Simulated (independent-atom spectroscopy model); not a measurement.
X-ray reflectivity of LiF / SiO₂

Calculated: specular X-ray reflectivity by Parratt recursion with Névot-Croce roughness and Henke factors; no beam divergence or background; θ is the grazing angle of incidence, not 2θ. Photon energy 8047.8 eV; layers from the top.

| layer | density (g/cm³) | thickness (nm) | roughness of its top (nm) |
| --- | --- | --- | --- |
| LiF | 2.37 | 53.3 | 0.27 |
| SiO₂ | 2.2 | substrate | 0.55 |

| θ (°) | log₁₀ R |
| --- | --- |
| 0.07 | 0.00 |
| 0.09 | 0.00 |
| 0.11 | 0.00 |
| 0.13 | 0.00 |
| 0.15 | 0.00 |
| 0.17 | -0.01 |
| 0.19 | -0.01 |
| 0.21 | -0.02 |
| 0.23 | -0.62 |
| 0.25 | -0.99 |
| 0.27 | -1.21 |
| 0.29 | -1.41 |
| 0.31 | -1.59 |
| 0.33 | -1.72 |
| 0.35 | -1.85 |
| 0.37 | -1.99 |
| 0.39 | -2.09 |
| 0.41 | -2.19 |
| 0.43 | -2.30 |
| 0.45 | -2.39 |
| 0.47 | -2.46 |
| 0.49 | -2.55 |
| 0.51 | -2.64 |
| 0.53 | -2.71 |
| 0.55 | -2.77 |
| 0.57 | -2.85 |
| 0.59 | -2.92 |
| 0.61 | -2.98 |
| 0.63 | -3.03 |
| 0.65 | -3.10 |
| 0.67 | -3.16 |
| 0.69 | -3.21 |
| 0.71 | -3.26 |
| 0.73 | -3.32 |
| 0.75 | -3.38 |
| 0.77 | -3.42 |
| 0.79 | -3.46 |
| 0.81 | -3.52 |
| 0.83 | -3.57 |
| 0.85 | -3.60 |

The reflectivity stays below one half from 0.23° on. Away from its ends the grid shows no minima deeper than 0.02 in log₁₀ R, and log₁₀ R is -3.6 at 0.85°.
